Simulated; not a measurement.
# AcBi (zincblende structure)

The computed numbers are results of PBE, scalar-relativistic (no spin polarisation) in a plane-wave PAW code at 600 eV, Γ-centred 8×8×8 mesh, 0.05 eV Gaussian smearing; PAW files: the program's generated set soft_2.

```xyz
2
Lattice="0.0000 3.8272 3.8272 3.8272 0.0000 3.8272 3.8272 3.8272 0.0000" Properties=species:S:1:pos:R:3 pbc="T T T"
Ac    0.0000    0.0000    0.0000
Bi    1.9136    1.9136    1.9136
```

The start was a prototype's sites filled with these elements, not a measured cell.

The cell is relaxed to zero pressure at this level.

Path: Γ–X–U | K–Γ–L–W–X, with Γ = (0.000, 0.000, 0.000), X = (-0.500, -0.500, 0.000), U = (-0.375, -0.375, 0.250), K = (-0.375, 0.000, 0.375), L = (0.000, 0.000, 0.500), W = (-0.500, -0.250, 0.250) in reciprocal vectors of the calculation's cell.

Is it a metal or an insulator, and if it has a gap, where are the band edges on this path?

An insulator with a gap of 0.89 eV on the path, the valence band topping at W and the conduction band bottoming at Γ; the smallest direct gap is 1.29 eV.

Levels between -4 and 4 eV from the Fermi level at the path's named points:
```tsv
point	below E_F (eV)	above E_F (eV)
Γ	-1.34 -1.34 -1.34	0.44 2.16 2.16 3.76 3.76 3.76
X	-2.31 -0.47 -0.47	0.88 1.93 2.87 2.99 2.99
U and K	-1.98 -0.98 -0.65	0.92 2.30 2.31 3.54 3.62
L	-1.85 -1.04 -1.04	2.06 2.40 2.42 2.42 3.29 3.29
W	-1.75 -1.40 -0.45	0.84 2.08 2.61 3.08
```

Formal charges Ac³⁺, Bi³⁻ balance and leave closed shells on every ion, so a band insulator is expected, and the gap is 0.89 eV.

Within 0.6 eV of the edges the projected states are 67 % Bi 6p at the top of the valence band and 84 % Ac 6d at the bottom of the conduction band. Spin–orbit coupling, left out here, shifts 6p levels by as much as this gap and could close it. The valence edge mixes anion p with metal states, so the bond is partly covalent and the gap isn't a plain transfer from Bi to Ac.

It took of the order of 2.4 core-minutes on a shared host.

Kohn–Sham gaps of semilocal functionals lie under measured ones, often by a third or more. Scalar-relativistic only: spin–orbit splittings of the heavy atoms' levels are missing.
